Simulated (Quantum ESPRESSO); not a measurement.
# Ge4Si2NB: a curve over strain

Computed values, not a measurement. The program is pw.x of Quantum ESPRESSO 7.5 (plane-wave density functional theory). The cell is made up: 8 atoms on a zincblende/diamond lattice, with randomly drawn elements, strain and displacements, not relaxed. PseudoDojo standard norm-conserving files (v0.5 for PBE, v0.4.1 for LDA and PBEsol) set the functional; there is no spin polarisation, spin-orbit coupling or dispersion term, and the masses in the input are unused placeholders.

Seven runs add a strain to one cell (the same linear strain along x, y and z); the atoms follow the cell and are not relaxed. Stress in the table is positive in tension.

Input of the run at +0.0023:

```
&control calculation='scf', pseudo_dir='./dojo.nc.sr.pbe.v0_5.standard.upf', outdir='./o', disk_io='medium', tprnfor=.true., tstress=.true. /
&system ibrav=0, nat=8, ntyp=4, nbnd=46, ecutwfc=84.00895049, nosym=.true., tot_charge=0,
 occupations='smearing', smearing='fd', degauss=0.0073498644
/
&electrons conv_thr=7.350e-09, electron_maxstep=60, /
ATOMIC_SPECIES
B 1.0 B.upf
Ge 1.0 Ge.upf
N 1.0 N.upf
Si 1.0 Si.upf
CELL_PARAMETERS angstrom
5.7458 0.0 0.0
0.0 5.7458 0.0
0.0 0.0 5.7458
ATOMIC_POSITIONS angstrom
Ge -0.0304 0.0047 -0.0053
Si 0.0487 2.8833 2.8629
Ge 2.8756 0.0178 2.8837
Ge 2.8579 2.8659 -0.0305
N 1.4423 1.4611 1.4227
Si 1.4466 4.3108 4.2953
Ge 4.314 1.4138 4.2899
B 4.3029 4.298 1.4137
K_POINTS automatic
6 6 6 1 1 1
```

```
added strain  free energy less that of the input shown (eV)  stress xx (GPa)  stress yy (GPa)  stress zz (GPa)  stress xy (GPa)  pressure (GPa)  iterations
     -0.0197                                        -0.8685            10.46            10.47            10.74             0.17          -10.56          11
     -0.0130                                        -0.6206            11.02            11.04            11.27             0.17          -11.11          11
     -0.0089                                        -0.4612            11.32            11.34            11.56             0.18          -11.41          11
     +0.0023                                         0.0000            12.00            12.03            12.20             0.19          -12.08          12
     +0.0124                                         0.4451            12.45            12.48            12.63             0.20          -12.52          12
     +0.0149                                         0.5589            12.54            12.57            12.72             0.20          -12.61          12
     +0.0172                                         0.6646            12.62            12.65            12.79             0.20          -12.69          12
```

A cubic fit gives a slope of stress xx against the added strain of 55 GPa at zero added strain, with the atoms clamped. Across the table the free energy follows the integral of the stress to within 0.7 meV. A rerun of one of the cells at 1437 eV and a 8 x 8 x 8 mesh moved values by no more than 0.004 eV in energy, 0.02 GPa in stress and 0.005 eV/Å in force.